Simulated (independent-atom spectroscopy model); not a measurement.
## X-ray reflectivity of LiF / Hf / Si

Simulated: specular X-ray reflectivity by Parratt recursion with Névot-Croce roughness and Henke factors; no beam divergence or background; θ is the grazing angle of incidence, not 2θ. Photon energy 8047.8 eV; layers from the top.

```
layer  density (g/cm³)  thickness (nm)  roughness of its top (nm)
  LiF             2.47            4.43                       0.73
   Hf            12.54            20.3                       0.52
   Si             2.33       substrate                       0.44
```

(θ (°), log₁₀ R): (0.090, -0.01), (0.130, -0.01), (0.170, -0.01), (0.210, -0.02), (0.250, -0.03), (0.290, -0.04), (0.330, -0.06), (0.370, -0.10), (0.410, -0.18), (0.450, -0.45), (0.490, -1.46), (0.530, -1.11), (0.570, -1.36), (0.610, -2.54), (0.650, -2.09), (0.690, -1.70), (0.730, -1.86), (0.770, -2.59), (0.810, -2.92), (0.850, -2.18), (0.890, -2.11), (0.930, -2.47), (0.970, -3.56), (1.010, -2.89), (1.050, -2.51), (1.090, -2.59), (1.130, -3.09), (1.170, -4.51), (1.210, -3.26), (1.250, -2.97), (1.290, -3.09), (1.330, -3.60), (1.370, -6.27), (1.410, -3.85), (1.450, -3.48), (1.490, -3.50), (1.530, -3.82), (1.570, -4.79), (1.610, -4.62), (1.650, -3.93)

The reflectivity stays below one half from 0.45° on. Away from its ends the grid shows 7 minima deeper than 0.02 in log₁₀ R, and log₁₀ R is -3.9 at 1.65°.
